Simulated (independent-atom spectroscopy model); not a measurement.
Simulated characterisation of CaGe₂Pd₂

Density 7.04 g/cm³ (from a DFT-relaxed cell); formula mass 398 g/mol; mass fractions Ca 10.1 %, Ge 36.5 %, Pd 53.5 %.

**Electron backscattering and penetration.** Simulated by single-scattering Monte Carlo in a thick homogeneous target (6000 tracks per energy, so values carry statistical noise): Dirac partial-wave elastic cross sections of free atoms and continuous slowing down by the Joy-Luo formula, without straggling or secondary electrons. Tracks are followed down to 3 % of the beam energy or 100 eV, whichever is larger.

Beam tilt 0° from the normal.

```
beam (keV)  backscatter coefficient  mean exit energy / beam energy  depth holding 99 % of tracks (nm)  median deposition depth (nm)  radius holding 90 % of exits (nm)
         5                     0.34                            0.71                                150                            45                                 75
         7                     0.35                            0.71                                250                            74                                130
        10                     0.35                            0.71                                440                           130                                230
```

**Microprobe k-ratios.** k-ratios are calculated against notional pure-element standards by Monte Carlo with 8000 tracks; absorption is included, secondary fluorescence is not, and H to Be give no line.

Beam 25 keV at normal incidence, take-off angle 40°.

```
 line  mass share (%)  k-ratio  k / mass fraction  escaping fraction  mean depth (nm)
Ca Kα            10.1   0.0733               0.73               0.59              550
Ge Lα            36.5    0.182               0.50               0.25              610
Pd Lα            53.5    0.466               0.87               0.67              570
```

Timing: of two timed runs behind this (inputs of 5 atoms), the shorter took 0.81 s of wall time and the longer 1.2 s, on one thread of Intel Xeon at 2.6 GHz (Ice Lake). The hosts were shared with other jobs, which can slow a run.
